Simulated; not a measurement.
InP (CsCl type, space group No. 221) at seven volumes, PBEsol in a plane-wave PAW code, scaled uniformly. One row is withheld.

| V (Å³/atom) | P (GPa) |
|---|---|
| 17.683 | 8.89 |
| 18.266 | ? |
| 18.849 | 2.55 |
| 19.432 | 0.00 |
| 20.014 | -2.15 |
| 20.597 | -3.87 |
| 21.180 | -5.29 |

Problem. Fit the shown pressures and predict the withheld one.

Solution. Third-order Birch–Murnaghan: P = (3/2)B₀(x^(7/2) − x^(5/2))[1 + (3/4)(B′ − 4)(x − 1)] with x = (V₀/V)^(2/3). Least squares on the six rows gives V₀ = 19.433 Å³/atom, B₀ = 75.70 GPa, B′ = 4.67. At V = 18.266, x = 1.0422 and P = 5.42 GPa. The run itself gave 5.43 GPa.

Space group Pm-3m (CsCl type). A made-up cell: these elements were put on the sites of a structure type; neither database checked (COD, Materials Project) lists it. It is not the phase usual at ambient conditions (space group No. 216). The cell was relaxed with PBEsol under the symmetry of its start; whether a distortion lowers the energy is not shown.

Potentials: the earlier of the program's two PAW sets. The files were generated under PBE; for other functionals the program regenerates the frozen cores, and for LDA and PBEsol the local potential too.
